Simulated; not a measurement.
According to DFT-PBEsol with PAW potentials, CdTe in the wurtzite structure (P6_3mc) relaxes to a = 4.583 Å, c = 7.515 Å. Cd has 4 nearest neighbours from 2.81 Å (tetrahedral); Te has 4 nearest neighbours from 2.81 Å (tetrahedral). Against the elements it lies at -0.38 eV/atom, with no fitted shifts.

The Kohn–Sham gap is 0.69 eV (direct). The valence maximum lies at Γ and the conduction minimum at Γ. Electrons at the band edge weigh 0.056, 0.061, 0.061 mₑ (principal values).

The first step of the workflow began from a Materials Project structure, measured or hypothetical; the Crystallography Open Database copy checked does not list it. It is not the phase usual at ambient conditions (space group No. 216). Symmetry was held in the PBEsol relaxation; whether a distortion lowers the energy is not shown. The references are the lowest solids computed at this level, not always the standard phases. Spin–orbit coupling is left out wherever it is not named.

Potentials: the later of the program's two PAW sets.
